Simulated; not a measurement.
WC-type RaB

The computed numbers are results of PBE, scalar-relativistic (no spin polarisation) in a plane-wave PAW code at 600 eV, 10×10×10 k-mesh, Gaussian smearing of 0.05 eV. The datasets are the program's generated set soft_2.

Space group P-6m2 (No. 187). a = 4.358 Å, b = 4.358 Å, c = 3.793 Å, α = 90.00°, β = 90.00°, γ = 120.00°
| atom | site | symmetry | x | y | z |
| --- | --- | --- | --- | --- | --- |
| Ra | 1a | -6m2 | 0.0000 | 0.0000 | 0.0000 |
| B | 1f | -6m2 | 0.6667 | 0.3333 | 0.5000 |

The cell came from substitution into a structure type; whether the compound takes it is for experiment to say.

The cell is relaxed to zero pressure at this level.

The run used a cell of 2 atoms; the mesh refers to it.

- Volume: 31.20 Å³/atom
- Band gap: zero (metallic)
- Density of states at the Fermi level: 0.78 states/(eV·atom)
- Bader charges: Ra 1.06; B -1.06 e
- Formation energy from the elements (0 K, uncorrected): 1.33 eV/atom (unstable against the elements)
- Pressure derivative B0′: 3.4

(1) Fill in the bulk modulus (Birch–Murnaghan) (PBE).

Answer:

(1) 25 GPa.

The calculation's cell holds 23 valence electrons, an odd number. Without magnetic order each band takes two, so one stays part-filled and the crystal must be a metal.

For elements this heavy, spin–orbit coupling would shift levels and gaps; it isn't included here. Spin polarisation wasn't tried.

Wall-clock times with 2 atoms in the input, where recorded: PBE fixed-volume relaxation (7 runs), 16 to 25 s each; PBE single point, 33 s. They ran on 2 threads (processor not recorded). The times give a sense of scale, and aren't a controlled comparison. The program was a development build.
